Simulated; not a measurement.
A 4-atom cell of CaGaSnH (P3m1) from a materials database, relaxed with r2SCAN, was run in a PAW code under altered settings. All numbers are computed, without spin polarisation but where a row says otherwise.

```
Ca Ga Sn H
1.0
     4.35178    0.00000    0.00000
    -2.17589    3.76875    0.00000
     0.00000    0.00000    4.94376
Ca Ga Sn H
1 1 1 1
Direct
  0.00000 0.00000 0.00188
  0.66667 0.33333 0.61540
  0.33333 0.66667 0.45081
  0.66667 0.33333 0.95881
```

The base run's other keys:
```yaml
kpoints:
  mp_grid: { grid: [6, 6, 2] }
hamiltonian:
  xc: hse06
scf:
  occupations: { method: fixed }
  n_extra_bands: 5
```

It takes 18 iterations with 1583 plane waves at 420 eV and 14 k points, and leaves a mean stress of +0.47 GPa. The gap over this mesh is 0.727 eV. It ran on 4 threads of Arm Neoverse V1, on a shared host.

Outcomes, with energy and stress as changes against the base:
```tsv
setting	outcome	ΔF (meV/atom)	Δ mean stress (GPa)	gap on the mesh (eV)	iterations	wall time
hamiltonian.xc: pbe0	converged	–	-0.1	1.302	19	28 s
PBE hybrid, exx coeff 0.2, omega 0.3 1/Å	converged	–	+0.3	0.546	17	26 s
hamiltonian.xc: lc_wpbe	converged	–	-2.5	4.420	25	41 s
basis.ecutwfc: 300	converged, warned	+46	+0.2	0.723	18	17 s
```
A dash marks a value that wasn't obtained or can't be compared. Stress is positive in compression. The base took 28 s. The base's mesh is coarse for a hybrid, so its own values aren't converged.

- hamiltonian.xc: pbe0. The mean stress moves by -0.1 GPa and the gap on the mesh by +0.576 eV (to 1.302). It's another functional on the same cell, so totals aren't comparable.
- PBE hybrid, exx coeff 0.2, omega 0.3 1/Å. That is 20 % exact exchange, screened with ω = 0.3 1/Å, against HSE06's 25 % screened at 0.208 1/Å. The mean stress moves by +0.3 GPa and the gap on the mesh by -0.180 eV (to 0.546). Totals of different functionals aren't comparable.
- hamiltonian.xc: lc_wpbe. The mean stress moves by -2.5 GPa and the gap on the mesh by +3.694 eV (to 4.420). It's another functional on the same cell, so totals aren't comparable.
- basis.ecutwfc: 300. 973 plane waves in place of 1583. The free energy moves by +46 meV an atom, the mean stress by +0.2 GPa and the gap on the mesh by -0.004 eV (to 0.723). The basis is too small: these are errors of the cutoff. Warned: cutoff below recommended.

No spin-orbit coupling is included; it can move band edges with weight on the heavy atoms by tenths of an eV.

The program warns that its thresholds are loose for a hybrid's stress.

The meshes of the hybrids are coarse, so their gaps aren't converged to the digits shown.
